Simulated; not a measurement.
**Profile along the Ca–O line in CaO (rock salt)**

CaO (rock salt), conventional cell a = 4.767 Å, b = 4.767 Å, c = 4.767 Å, α = 90.00°, β = 90.00°, γ = 90.00°. The calculation uses the primitive cell of 2 atoms, to which meshes and values per cell refer.

Fields along a shortest Ca–O line of a {100} plane (2.38 Å), from Ca to O, interpolated on the slice's grid (step about 0.2 Å). Level of theory: PBEsol (plane waves to 420 eV, PAW, scalar-relativistic). k mesh 12×12×12. Near the nuclei the fields are pseudised (PAW); where an atom keeps semicore shells as valence, they peak there. CaO was relaxed with its symmetry unable to fall. The relaxation of CaO began in Cmce and ended in this group.

```csv
distance from Ca (Å),valence electron density (e/Å³),electron localisation function,density of the highest valence band (e/Å³),density of the lowest conduction band (e/Å³)
0.00,6.93,x,0.000,0.008
0.12,6.79,x,0.006,0.008
0.24,6.28,x,0.019,0.011
0.36,5.36,x,0.030,0.013
0.48,4.12,x,0.033,0.010
0.59,2.80,0.86,0.029,0.008
0.71,1.70,0.82,0.023,0.005
0.83,0.94,0.65,0.020,0.003
0.95,0.51,0.32,0.022,0.003
1.07,0.32,0.12,0.030,0.003
1.19,0.27,0.10,0.045,0.004
1.31,0.31,0.23,0.068,0.006
1.43,0.44,0.51,0.106,0.010
1.55,0.68,0.73,0.169,0.018
1.67,1.13,0.81,0.272,0.036
1.78,1.96,0.82,0.413,0.063
1.90,3.33,x,0.542,0.095
2.02,4.99,x,0.549,0.109
2.14,6.43,x,0.384,0.096
2.26,7.31,x,0.133,0.064
2.38,7.58,x,0.000,0.046
```

x: too close to a nucleus for the ELF to mean much. Band densities are of whole bands, smooth part only.

Density on the Ca–O line (2.38 Å) at its midpoint: 0.27 e/Å³. ELF at that point: 0.10. Character of the Ca–O contact (rough rule: ELF there above 0.7 covalent, below 0.2 ionic, polar between): closed-shell (ionic).
